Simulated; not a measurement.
Is this Si₃Mo stable against decomposition?

Computed with DFT PBE, scalar-relativistic, plane waves, PAW. All cells share a 420 eV cutoff and Γ-centred k meshes spaced at most about 0.3 Å⁻¹ (about 0.25 or finer for metals, 2π included). No spin polarisation.

Energies over the elements count from the elements' standard structures at the same level, with no fitted energy shifts.

Temperature and zero-point effects are left out.

The competitors are the elements and 5 reference phases of this chemical system (from databases or known types: Si2Mo, Si2Mo3, Si3Mo5, SiMo, SiMo3), relaxed at the same level; other known phases may be missing.

The candidate was reached from: Cd3Hg type (P-6m2).

```
CELL_PARAMETERS angstrom
2.98217 0.00000 0.00000
-1.49109 2.58264 0.00000
0.00000 0.00000 7.75911
ATOMIC_POSITIONS crystal
Si 0.00000 0.00000 0.00000
Si 0.33333 0.66667 0.74485
Si 0.33333 0.66667 0.25515
Mo 0.00000 0.00000 0.50000
```

The lowest competing mixture at this composition:

```
phase       space group   source  share of atoms  ΔE_f (eV/atom)
   Si                 -  element          0.2500         -0.0007
Si2Mo  I4/mmm (No. 139)      COD          0.7500          -0.494
```

The lowest database cell of Si (-0.0007) lies slightly below the reference, hence the non-zero entry.

**Question.** What are the hull's energy here, the candidate's formation energy and its margin?

**Answer.** The hull lies at -0.371 eV/atom, the weighted sum of the last column. The candidate has 0.213 eV/atom, which is 0.58 eV/atom above it. The candidate matches no cell in the subsets of the Crystallography Open Database and the Materials Project at hand. A phase this far over the hull is unlikely to be made.
